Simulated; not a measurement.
Below is a relaxed structure of Sr3Hg. The cell was found from a structure generator's guess, not taken from experiment.

Theory: DFT PBE, scalar-relativistic, plane waves, PAW. Cutoff 420 eV, Γ-centred mesh, Gaussian smearing, no spin polarisation.

```
Sr Hg
1.0
    -2.24395    3.25458    6.70317
     2.24395   -3.25458    6.70317
     2.24395    3.25458   -6.70317
Sr Hg
3 1
Direct
  0.67535 0.17535 0.50000
  0.32465 0.82465 0.50000
  0.00000 0.50000 0.50000
  0.50000 0.50000 0.00000
```

Energies over the elements count from the elements' standard structures at the same level, with no fitted energy shifts. The references include crystalline Hg.

Q: Find its symmetry and describe it.

A: Immm (No. 71). Conventional cell: a = 4.488 Å, b = 6.509 Å, c = 13.406 Å. Sr on a site of symmetry mm2 has 2 Hg at 3.25 Å; around Sr on a site of symmetry mmm lie 2 Hg at 3.25 Å; around Hg lie 6 Sr at 3.25 Å.

Q: What is its formation energy per atom?

A: −0.22 eV/atom. Whether it is stable depends on the other phases of the system, which aren't compared here.

Q: Is it a metal?

A: Yes, bands cross the Fermi level on the 12×12×12 mesh.

The last run used a 12×12×12 mesh for its 4-atom cell and Gaussian smearing of 0.10 eV. These runs have no spin–orbit coupling, which can matter for Hg. A structure relaxed within its symmetry needn't be a true minimum.

Wall-clock times with 4 atoms in the input, where recorded: PBE single point, 12 s; PBE cell relaxation (2 runs), 4.4 to 14 min each. They ran on one thread of Arm Neoverse N1. Launch command: `dft run input.yaml --threads 1 --pin off --max-ram 2560MiB --backend cpu --events-out ev --progress --plain --runs-dir out`. Each time covers all that its run computed. The hosts were shared, and the program was a development build.
